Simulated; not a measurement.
Rb₂O₂:
```
CELL_PARAMETERS angstrom
     -2.13233     3.03122     3.59594
      2.13233    -3.03122     3.59594
      2.13233     3.03122    -3.59594
ATOMIC_POSITIONS crystal
  Rb 0.25939 0.25939 0.00000
  Rb 0.74061 0.74061 0.00000
  O  0.62540 0.00000 0.62540
  O  0.37460 0.00000 0.37460
```

Relaxed with PBE.

Which orbitals make up the states near the band edges in plane-wave PAW PBE?

Top 1 eV of the valence band: O 2p 94 %. Bottom 1 eV of the conduction band: Rb 5s 58 %, O 2p 19 %, O 2s 9 %, outside the projected shells 10 %. Projections are on Löwdin-orthogonalised atomic valence shells; empty p or d shells of many metals are not among them.

Tabulate the density of states.

States/eV per cell of 4 atoms, in 0.25 eV bins, energy from the valence-band maximum.

| E (eV) | total | O 2p | Rb 5s | O 2s |
|---|---|---|---|---|
| -7.85 | 0.00 | 0.00 | 0.00 | 0.00 |
| -7.60 | 0.00 | 0.00 | 0.00 | 0.00 |
| -7.35 | 0.00 | 0.00 | 0.00 | 0.00 |
| -7.10 | 0.00 | 0.00 | 0.00 | 0.00 |
| -6.85 | 0.00 | 0.00 | 0.00 | 0.00 |
| -6.60 | 0.00 | 0.00 | 0.00 | 0.00 |
| -6.35 | 0.00 | 0.00 | 0.00 | 0.00 |
| -6.10 | 0.00 | 0.00 | 0.00 | 0.00 |
| -5.85 | 0.00 | 0.00 | 0.00 | 0.00 |
| -5.60 | 0.00 | 0.00 | 0.00 | 0.00 |
| -5.35 | 0.00 | 0.00 | 0.00 | 0.00 |
| -5.10 | 8.00 | 6.97 | 0.24 | 0.57 |
| -4.85 | 0.00 | 0.00 | 0.00 | 0.00 |
| -4.60 | 0.00 | 0.00 | 0.00 | 0.00 |
| -4.35 | 0.00 | 0.00 | 0.00 | 0.00 |
| -4.10 | 0.00 | 0.00 | 0.00 | 0.00 |
| -3.85 | 0.57 | 0.52 | 0.03 | 0.00 |
| -3.60 | 8.82 | 8.20 | 0.21 | 0.02 |
| -3.35 | 6.61 | 6.23 | 0.05 | 0.00 |
| -3.10 | 0.00 | 0.00 | 0.00 | 0.00 |
| -2.85 | 0.00 | 0.00 | 0.00 | 0.00 |
| -2.60 | 0.00 | 0.00 | 0.00 | 0.00 |
| -2.35 | 0.00 | 0.00 | 0.00 | 0.00 |
| -2.10 | 0.00 | 0.00 | 0.00 | 0.00 |
| -1.85 | 0.00 | 0.00 | 0.00 | 0.00 |
| -1.60 | 0.00 | 0.00 | 0.00 | 0.00 |
| -1.35 | 0.00 | 0.00 | 0.00 | 0.00 |
| -1.10 | 0.00 | 0.00 | 0.00 | 0.00 |
| -0.85 | 0.00 | 0.00 | 0.00 | 0.00 |
| -0.60 | 3.41 | 3.13 | 0.04 | 0.00 |
| -0.35 | 11.01 | 10.36 | 0.11 | 0.00 |
| -0.10 | 1.58 | 1.51 | 0.01 | 0.00 |
| 0.15 | 0.00 | 0.00 | 0.00 | 0.00 |
| 0.40 | 0.00 | 0.00 | 0.00 | 0.00 |
| 0.65 | 0.00 | 0.00 | 0.00 | 0.00 |
| 0.90 | 0.00 | 0.00 | 0.00 | 0.00 |
| 1.15 | 0.00 | 0.00 | 0.00 | 0.00 |
| 1.40 | 0.00 | 0.00 | 0.00 | 0.00 |
| 1.65 | 0.00 | 0.00 | 0.00 | 0.00 |
| 1.90 | 0.27 | 0.03 | 0.16 | 0.03 |
| 2.15 | 0.57 | 0.09 | 0.34 | 0.06 |
| 2.40 | 0.97 | 0.19 | 0.57 | 0.08 |
| 2.65 | 1.31 | 0.29 | 0.73 | 0.10 |
| 2.90 | 1.86 | 0.37 | 0.94 | 0.10 |
| 3.15 | 2.55 | 0.55 | 1.04 | 0.10 |
| 3.40 | 0.98 | 0.41 | 0.24 | 0.05 |
| 3.65 | 3.50 | 2.03 | 0.25 | 0.21 |
| 3.90 | 2.16 | 0.80 | 0.26 | 0.08 |
| 4.15 | 1.67 | 0.54 | 0.27 | 0.05 |
| 4.40 | 1.16 | 0.26 | 0.27 | 0.02 |
| 4.65 | 1.41 | 0.07 | 0.34 | 0.01 |
| 4.90 | 2.31 | 0.12 | 0.57 | 0.03 |
| 5.15 | 2.52 | 0.13 | 0.66 | 0.03 |
| 5.40 | 2.90 | 0.20 | 0.60 | 0.02 |
| 5.65 | 3.88 | 0.37 | 0.66 | 0.03 |
| 5.90 | 2.86 | 0.27 | 0.46 | 0.02 |
| 6.15 | 4.32 | 0.36 | 0.45 | 0.03 |
| 6.40 | 2.88 | 0.13 | 0.34 | 0.02 |
| 6.65 | 4.21 | 0.18 | 0.34 | 0.01 |

Space group Immm. The workflow started from a Materials Project entry (that database holds measured and hypothetical structures alike); the Crystallography Open Database files this formula in space group No. 71, but the cells were not matched. Whether it is the stable phase at ambient conditions was not checked. The PBE relaxation kept the symmetry of its start; whether a distortion lowers the energy is not shown. Scalar-relativistic: spin–orbit coupling is off unless named, which matters more the heavier the elements.

Potentials: the later of the program's two PAW sets.
